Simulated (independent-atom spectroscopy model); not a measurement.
Model calculation of the angle-resolved photoelectron peak ratio of a uniform film on a substrate, with effective attenuation lengths from TPP-2M inelastic mean free paths (nominal band gaps) corrected for elastic scattering by the single-scattering albedo, Dirac-Hartree-Slater cross sections, magic-angle geometry in the dipole approximation. Angles are from the surface normal. Film B₄C (2.41 g/cm³) on GaAs (5.32 g/cm³), photon energy 1486.7 eV, peaks B 1s (film) and Ga 2p3/2 (substrate).

Attenuation lengths: 2.94 nm for the film peak in the film, 1.05 nm for the substrate peak in the film and 0.826 nm in the substrate.

Q: The model is R = R∞·[1 − exp(−d/(L_f cos θ))]/exp(−d/(L_s cos θ)), with L_f and L_s the lengths of the film and substrate peaks in the film, and R∞ = 0.3820 the ratio of the two bulk signals. How thick is the film?

```tsv
emission angle (°)	film/substrate ratio
0	16.0
10	17.1
20	21.2
30	31.6
40	60.4
45	95.9
50	174
```

A: d = 4.2 nm. At normal emission 1 − exp(−d/L_f) = 0.761 and exp(−d/L_s) = 0.0182, which gives R ≈ 16.0.
